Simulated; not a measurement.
A starting guess for Hf2O3:

```
CELL_PARAMETERS angstrom
      3.52862     0.00000     0.00000
      0.00000     3.52862     0.00000
      0.00000     0.00000     5.06750
ATOMIC_POSITIONS crystal
  Hf 0.50000 0.00000 0.75461
  Hf 0.00000 0.50000 0.24539
  O  0.00000 0.00000 0.00000
  O  0.50000 0.50000 0.00000
  O  0.00000 0.00000 0.50000
```

**Question.** What pressure and largest force component does the unnamed program at the PBEsol level (PAW) find here?

**Answer.** -1.8 GPa and 0.70 eV/Å.

**Question.** Cell and atoms are relaxed under the start's symmetry. What changes?

**Answer.** The volume shrinks by 1.3 % and the energy changes by -6 meV/atom; space group P-4m2. Structure at the end of this first relaxation, on a coarse k-mesh:
```
CELL_PARAMETERS angstrom
      3.53172     0.00000     0.00000
      0.00000     3.53172     0.00000
      0.00000     0.00000     4.99489
ATOMIC_POSITIONS crystal
  Hf 0.50000 0.00000 0.74973
  Hf 0.00000 0.50000 0.25027
  O  0.00000 0.00000 0.00000
  O  0.50000 0.50000 0.00000
  O  0.00000 0.00000 0.50000
```

The start of the workflow was typed in or built on a structure type; neither database checked (COD, Materials Project) lists it. Whether it is the stable phase at ambient conditions was not checked. The cell was relaxed with PBEsol under the symmetry of its start; whether a distortion lowers the energy is not shown. No spin polarisation was allowed. Scalar-relativistic: spin–orbit coupling is off unless named, which matters more the heavier the elements.

Potentials: the earlier of the program's two PAW sets. The files were generated under PBE; for other functionals the program regenerates the frozen cores, and for LDA and PBEsol the local potential too.
